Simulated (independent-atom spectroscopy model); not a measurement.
## Neutron scattering length density of NaZnSO₄F

Material: NaZnSO₄F, density 3.437 g/cm³ (from a DFT-relaxed cell). Calculated from tabulated bound coherent scattering lengths (real part) and cross sections, with absorption scaled as 1/v; nuclear scattering only.

Wavelength 6 Å.

- Scattering length density: 4.17 × 10⁻⁶ Å⁻²
- Critical q: 0.0145 Å⁻¹
- Absorption coefficient: 0.0740 cm⁻¹
- Incoherent coefficient: 0.0173 cm⁻¹
- N × coherent cross section (no crystal structure): 0.282 cm⁻¹
- 1/e length, absorption and incoherent: 109 mm
- X-ray scattering length density at Cu Kα (rₑNΣf₁, Henke): 27.9 × 10⁻⁶ Å⁻²
